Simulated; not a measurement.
AlRu in a hypothetical orthorhombic structure (Cmcm; the known compound is cubic, of CsCl type), relaxed and computed with several functionals (plane waves, PAW).

```csv
functional,a (Å),c (Å),V (Å³/atom),ΔH_f (eV/atom),B₀ by P(V) fit (GPa)
r²SCAN,2.979,4.082,13.80,-0.51,196
PBE,2.986,4.121,14.09,-0.43,181
PBEsol,2.948,4.089,13.69,-0.40,196
```

Typed or built starts, not in the databases checked: AlRu, Cmcm (Al on 4c, Ru on 4c). All cells were relaxed under the symmetry of their starts (and spin orders); stability against distortions was not tested throughout. Named crystals with no word on spin ran without spin polarisation. Scalar-relativistic: spin–orbit coupling is off unless named, which matters more the heavier the elements.

Potentials: the earlier of the program's two PAW sets. The files were generated under PBE; for other functionals the program regenerates the frozen cores, and for LDA and PBEsol the local potential too.

The program is a plane-wave DFT code.

Formation energies count from the lowest solids of the elements computed at the same level, not from gases.
